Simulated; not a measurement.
Phonons of NaTaO₃ (cubic perovskite) at Γ, X = (0.5, 0.0, 0.0), M = (0.5, 0.5, 0.0), R = (0.5, 0.5, 0.5).

NaTaO3 (cubic perovskite)

```
NaTaO3
1.0
    3.91488     0.00000     0.00000
    0.00000     3.91488     0.00000
    0.00000     0.00000     3.91488
Na Ta O
1 1 3
Cartesian
  0.00000   0.00000   0.00000
  1.95744   1.95744   1.95744
  1.95744   0.00000   1.95744
  0.00000   1.95744   1.95744
  1.95744   1.95744   0.00000
```

Computed with LDA (plane waves to 420 eV, PAW, scalar-relativistic). DFPT wavenumbers on a 6×6×6 k mesh, in cm⁻¹; i marks imaginary ones, q is in fractions of the reciprocal vectors of the cell shown, and the three acoustic modes at Γ are left out. The non-analytic (LO-TO) term is not included, so polar modes at Γ have their transverse values. NaTaO3 is run without spin polarisation. NaTaO3 was relaxed with its symmetry unable to fall. Spin-orbit coupling is left out, though Ta is heavy.

```csv
q,wavenumbers (cm⁻¹)
Γ,"83i (×3), 132 (×3), 159 (×3), 606 (×3)"
"X = (0.5, 0.0, 0.0)","55 (×2), 81 (×2), 113 (×2), 149, 197, 204, 293 (×2), 395, 591 (×2), 925"
"M = (0.5, 0.5, 0.0)","139i, 60, 73 (×2), 88, 201 (×2), 287 (×2), 348 (×2), 418, 575, 672, 963"
"R = (0.5, 0.5, 0.5)","141i (×3), 98 (×3), 273 (×3), 414 (×3), 640 (×2), 996"
```

The structure is unstable at this level: the lowest mode is 141i cm⁻¹ at R = (0.5, 0.5, 0.5).

Highest mode: 996 cm⁻¹ at R = (0.5, 0.5, 0.5).
